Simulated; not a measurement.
**BaZn₂H₆ and its competing phases**

Theory: DFT PBE, scalar-relativistic, plane waves, PAW. All cells share a 420 eV cutoff and Γ-centred k meshes spaced at most about 0.3 Å⁻¹ (about 0.25 or finer for metals, 2π included). No spin polarisation.

Energies over the elements count from the elements' standard structures at the same level (H₂ as a molecule), with no fitted energy shifts.

Temperature and zero-point effects are left out. With hydrogen, zero-point motion can shift formation energies by some tens of meV/atom.

The competitors are the elements and 6 reference phases of this chemical system (from databases or known types: Ba2Zn, BaH2, BaZn, BaZn13, BaZn2, BaZn5), relaxed at the same level; other known phases may be missing.

The candidate was reached from: random cell.

```cif
data_structure
_symmetry_space_group_name_H-M 'Fm-3m'
_symmetry_Int_Tables_number 225
_cell_length_a 7.7188
_cell_length_b 7.7188
_cell_length_c 7.7188
_cell_angle_alpha 90.000
_cell_angle_beta 90.000
_cell_angle_gamma 90.000
_cell_volume 459.89
loop_
_atom_site_label
_atom_site_type_symbol
_atom_site_symmetry_multiplicity
_atom_site_Wyckoff_symbol
_atom_site_fract_x
_atom_site_fract_y
_atom_site_fract_z
_atom_site_occupancy
Ba1 Ba 4 b 0.50000 0.00000 0.00000 1
Zn1 Zn 8 c 0.25000 0.75000 0.75000 1
H1 H 24 e 0.87725 0.00000 0.00000 1
```

The lowest competing mixture at this composition:

```csv
phase,space group,source,share of atoms,ΔE_f (eV/atom)
H₂ gas,-,element,0.4786,0.000
BaH2,Pnma (No. 62),Materials Project,0.2821,-0.511
BaZn13,Fm-3c (No. 226),Materials Project,0.2393,-0.182
```

Q: What are the hull's energy here, the candidate's formation energy and its margin?

A: The hull lies at -0.188 eV/atom, the weighted sum of the last column. The candidate has 0.673 eV/atom, which is 0.86 eV/atom above it. The candidate matches no cell in the subsets of the Crystallography Open Database and the Materials Project at hand. Such a cell could exist only far from equilibrium.
